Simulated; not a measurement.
Relaxed-ion elastic tensor of Ca (fcc (Cu type), space group No. 225) in GPa (Voigt order), DFT-PBEsol with PAW potentials; density 1.64 g/cm³, 40.58 Å³ per atom.

```csv
,1,2,3,4,5,6
1,23.1,15.7,15.7,0.0,0.0,0.0
2,15.7,23.1,15.7,0.0,0.0,0.0
3,15.7,15.7,23.1,0.0,0.0,0.0
4,0.0,0.0,0.0,16.2,0.0,0.0
5,0.0,0.0,0.0,0.0,16.2,0.0
6,0.0,0.0,0.0,0.0,0.0,16.2
```

Problem. Is the crystal mechanically stable?

Solution. Yes: the smallest eigenvalue of C is 7.4 GPa.

Problem. Work out the Voigt, Reuss and Hill averages.

Solution. K_V = 18.1, K_R = 18.1, K_H = 18.1; G_V = 11.2, G_R = 6.9, G_H = 9.0 GPa.

Problem. Give Young's modulus, Poisson's ratio, Pugh's ratio and the universal anisotropy index.

Solution. E = 9KG/(3K + G) = 23.2 GPa; ν = 0.29; K/G = 2.01 (ductile by the Pugh limit of 1.75); A_U = 5G_V/G_R + K_V/K_R − 6 = 3.14.

Problem. Estimate the sound speeds and the Debye temperature.

Solution. v_l = √((K + 4G/3)/ρ) = 4290 m/s, v_t = √(G/ρ) = 2350 m/s, mean 2620 m/s; Θ = (h/k)(3n/4πV)^(1/3) v_m = 227 K.

Problem. Give the Zener ratio and Young's modulus along [100], [110] and [111].

Solution. A = 2C44/(C11 − C12) = 4.39; 1/E = S11 − 2(S11 − S12 − S44/2)Γ with Γ = 0, 1/4, 1/3 gives 10.4, 22.7, 37.5 GPa.

Space group Fm-3m (fcc (Cu type)). The PBEsol relaxation kept the symmetry of its start. As this level gives no gap, shear constants depend on the k-mesh and smearing (Fermi–Dirac, 0.1 eV here).

Potentials: the earlier of the program's two PAW sets. The files were generated under PBE; for other functionals the program regenerates the frozen cores, and for LDA and PBEsol the local potential too.
